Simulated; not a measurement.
Mo$_{2}$N in space group R-3m (No. 166; Mo on 6c, N on 3a) at seven volumes, plane-wave PAW r²SCAN, shape and atoms relaxed at each. One row is withheld.

```json
[
 {"V (Å³/atom)": "10.880", "P (GPa)": "37.46"},
 {"V (Å³/atom)": "11.239", "P (GPa)": "?"},
 {"V (Å³/atom)": "11.597", "P (GPa)": "10.54"},
 {"V (Å³/atom)": "11.956", "P (GPa)": "-0.01"},
 {"V (Å³/atom)": "12.315", "P (GPa)": "-8.99"},
 {"V (Å³/atom)": "12.673", "P (GPa)": "-16.63"},
 {"V (Å³/atom)": "13.032", "P (GPa)": "-23.10"}
]
```

Fit the shown pressures and predict the withheld one.

Third-order Birch–Murnaghan: P = (3/2)B₀(x^(7/2) − x^(5/2))[1 + (3/4)(B′ − 4)(x − 1)] with x = (V₀/V)^(2/3). Least squares on the six rows gives V₀ = 11.956 Å³/atom, B₀ = 323.4 GPa, B′ = 4.36. At V = 11.239, x = 1.0421 and P = 22.89 GPa. The run itself gave 22.91 GPa.

The first step of the workflow began from a Materials Project structure, measured or hypothetical; the Crystallography Open Database copy checked does not list it. COD files the formula under space group No. 141. Whether it is the stable phase at ambient conditions was not checked. Symmetry was held in the r²SCAN relaxation; its stability against distortions is not shown here. No spin polarisation was allowed.

Potentials: the earlier of the program's two PAW sets. The files were generated under PBE; for other functionals the program regenerates the frozen cores, and for LDA and PBEsol the local potential too.
